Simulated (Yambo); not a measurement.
Material: a free-standing WTe$_{2}$ monolayer (symmetry P-6m2, slab cell 16.6 Å high) under biaxial strain of -1.5 % in the plane; a = b = 3.444 Å, c = 16.600 Å, α = β = 90.00°, γ = 120.00° (3 atoms in the cell). The PBEsol cell relaxed from Materials Project entry mp-1019322 was given a biaxial strain of -1.5 % in the plane, and the atoms were relaxed again, with the Coulomb interaction truncated along z.

With norm-conserving PBE (stringent potentials; Quantum ESPRESSO, 107 Ry, scalar-relativistic), the gap between the mesh's edge points (K → (0.167, 0.167)) is 1.303 eV.

Task: What does a G0W0 run in Yambo give for it (6×6×1 Γ-centred k mesh, bands 10 to 136 and a 8 Ry block in the screening, 136 bands in G with the Bruneval-Gonze terminator, plasmon pole fitted at 27.2 eV, slab-truncated Coulomb interaction, stochastic integration of W near q = 0)?

Result: The correction is 0.529 eV, giving 1.833 eV, 1.4 times the PBE value. The mesh misses a band edge: along a dense path the PBE gap is 1.24 eV against 1.30 eV on the mesh. Convergence of the G0W0 settings was not tested. Spin-orbit coupling is left out, which matters for elements this heavy: edges can move by tenths of an eV.

This is a model layer cut from the bulk structure; whether it is stable on its own was not checked.
